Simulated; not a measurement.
TiGe2N4:
```yaml
crystal:
  lattice:
    - [3.04083, 0.00000, 0.00000]
    - [-1.52041, 2.63343, 0.00000]
    - [0.00000, 0.00000, 40.00000]
  atoms:
    - { symbol: N, position: [0.33333, 0.66667, 0.41204] }
    - { symbol: Ge, position: [0.66667, 0.33333, 0.42669] }
    - { symbol: N, position: [0.66667, 0.33333, 0.47302] }
    - { symbol: Ti, position: [0.00000, 0.00000, 0.50000] }
    - { symbol: N, position: [0.33333, 0.66667, 0.52698] }
    - { symbol: Ge, position: [0.33333, 0.66667, 0.57331] }
    - { symbol: N, position: [0.66667, 0.33333, 0.58796] }
```
Free-standing layer in the xy plane with vacuum along z and no interaction between images.

Relaxed with r²SCAN+D4. Special points in fractions of this cell's reciprocal vectors: Γ (0.000, 0.000, 0.000); M (0.500, 0.000, 0.000); K (0.333, 0.333, 0.000).

### Question
List the band energies nearest the valence-band maximum at these points for DFT-r²SCAN+D4 with PAW potentials.

### Answer
In eV from the valence-band maximum; about four levels below and three above (degenerate sets whole), none deeper than 8.9 eV; points with the same levels are listed once.

```
k                        below           above
-  ---------------------------  --------------
Γ  -2.35 -2.35 -1.14 0.00 0.00  1.95 1.95 2.01
M      -2.78 -1.99 -1.10 -1.08  1.12 3.17 3.46
K      -3.30 -1.82 -1.69 -1.69  2.36 3.04 3.04
```

Space group P-3m1 (MA2Z4 (octahedral core, outer Z over the far inner Z)-type). The layer was typed in or built on a layer type; whether it exists free-standing was not checked. Symmetry was held in the r²SCAN+D4 relaxation; whether a distortion lowers the energy is not shown. The run is not spin-polarised. Spin–orbit coupling is left out wherever it is not named.

Potentials: the later of the program's two PAW sets.
